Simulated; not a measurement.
Computed with an electronic-structure code (plane waves, PAW, 600 eV cutoff): PBE, scalar-relativistic, no spin polarisation, Γ-centred 6×6×4 mesh, 0.05 eV Gaussian smearing. The datasets are the program's generated set soft_2.

A crystal of composition XSe, relaxed at this level of theory, gives this pattern between 10° and 80°.

Cu Kα1 powder pattern (kinematic, no thermal factors).
| 2θ (°) | relative intensity |
| --- | --- |
| 17.76 | 96 |
| 22.08 | 70 |
| 26.19 | 51 |
| 31.02 | 100 |
| 31.83 | 47 |
| 35.97 | 17 |
| 38.40 | 19 |
| 41.03 | 95 |
| 43.84 | 13 |
| 45.04 | 18 |
| 48.21 | 15 |
| 50.16 | 18 |
| 53.90 | 7 |
| 54.67 | 7 |
| 55.18 | 20 |
| 55.69 | 20 |
| 57.21 | 9 |
| 62.07 | 29 |
| 63.50 | 27 |
| 64.19 | 9 |
| 64.65 | 13 |
| 66.51 | 6 |
| 67.64 | 6 |
| 69.22 | 7 |
| 71.01 | 20 |
| 71.91 | 3 |
| 73.88 | 9 |
| 75.19 | 8 |
| 76.26 | 2 |
| 77.77 | 3 |

Problem. Which lattice and cell does the pattern come from?

Solution. Hexagonal, space group P6_3/mmc (No. 194), a = 5.762 Å, b = 5.762 Å, c = 6.799 Å, α = 90.00°, β = 90.00°, γ = 120.00°. The line positions fix the lattice at most, not the space group, and lines under 1 % of the strongest aren't listed; this is the group of the computed cell.

A compound XSe has these computed properties.

- Band gap: 2.06 eV
- Smallest direct gap: 2.06 eV
- Bader charges: X 1.43; Se -1.43 e
- Formation energy from the elements (0 K, uncorrected): -1.82 eV/atom
- Bulk modulus (Birch–Murnaghan): 26 GPa
- Pressure derivative B0′: 4.5

Sites: X on 2c, Se on 2d.

Problem. Which element is X?
A. Th
B. Ra
C. Ac
D. Fr

Solution. B. X is Ra, so the compound is RaSe.

This is a trial structure: the heavier alkaline earths' oxides and chalcogenides take the rock-salt structure.

Kohn–Sham gaps of semilocal functionals lie under measured ones, often by a third or more. For elements this heavy, spin–orbit coupling would shift levels and gaps; it isn't included here.

Wall times with 4 atoms in the input, where recorded: PBE fixed-volume relaxation (7 runs), 31 to 58 s each; PBE single point, 2.5 min. They ran on 2 threads of Arm Neoverse V2. Launch command: `dft run input.yaml --threads 2 --pin off --max-ram 3072MiB --backend cpu --events-out ev --progress --plain --runs-dir out`. This isn't a like-for-like benchmark. The hosts were shared with other jobs. The program was a development build.
